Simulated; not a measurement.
A generated cell, not matched to a known phase here, of OsSe$_{2}$: Fm-3m (No. 225), cF12; a = 5.992 Å, b = 5.992 Å, c = 5.992 Å, α = 90.00°, β = 90.00°, γ = 90.00°; Os 4a (0.000, 0.000, 0.000); Se 8c (0.250, 0.250, 0.250). These are PBEsol (plane waves to 420 eV, PAW, scalar-relativistic) values and carry that method's errors. Element references, the lowest calculated here: Se (P3₁21), Os (P6₃/mmc).

Task: What formation energy of this Fm-3m form of OsSe2 from the elements does PBEsol give?

Result: 0.04 eV/atom.

No anion corrections, zero temperature, no zero-point energy. The known form of OsSe2 has the pyrite structure, so this value says nothing about whether that form is stable. Values are rounded to 0.01 eV/atom. Not shown to be the ambient phase of their composition (a lower form may be missing, and a cell relaxed within its start's symmetry can be a saddle point): OsSe2 (Fm-3m). Spin-orbit coupling is missing from these energies, which matters for elements this heavy. The compounds carry no spin polarisation.
